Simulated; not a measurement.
Task: Name crystals whose computed values (the unnamed program at the r²SCAN level (PAW)) fall in these windows: HSE06 gap (eV) 2.8 to 3.9; gap (eV) 2.0 to 2.5.

Result: 

```tsv
crystal	HSE06 gap (eV)	gap (eV)
BaTiO3, P4mm (Ti on 1b, Ba on 1a, O on 1b, O on 2c)	3.31	2.23
SrTiO3, I4/mcm (Sr on 4b, Ti on 4c, O on 8h, O on 4a)	3.39	2.31
GaCuBr4, P-42c (Ga on 2d, Cu on 2e, Br on 8n)	3.30	2.01
BaSrTi2O6, Fm-3m (Sr on 4a, Ti on 8c, O on 24d, Ba on 4b)	3.27	2.21
GaN, zinc blende	3.00	2.17
```
Others may fit too.

Typed or built starts, not in the databases checked: BaSrTi2O6, Fm-3m (Sr on 4a, Ti on 8c, O on 24d, Ba on 4b). Not the usual ambient phase: SrTiO3, I4/mcm (Sr on 4b, Ti on 4c, O on 8h, O on 4a); GaN, zinc blende (the usual phase is wurtzite). Standing as an ambient phase not checked: GaCuBr4, P-42c (Ga on 2d, Cu on 2e, Br on 8n). Began spin-polarised and lost the moments: BaSrTi2O6, Fm-3m (Sr on 4a, Ti on 8c, O on 24d, Ba on 4b). All cells were relaxed under the symmetry of their starts (and spin orders); stability against distortions was not tested throughout. Rows with no word on spin ran without spin polarisation. Scalar-relativistic: spin–orbit coupling is off unless named, which matters more the heavier the elements.

Potentials: the later of the program's two PAW sets.
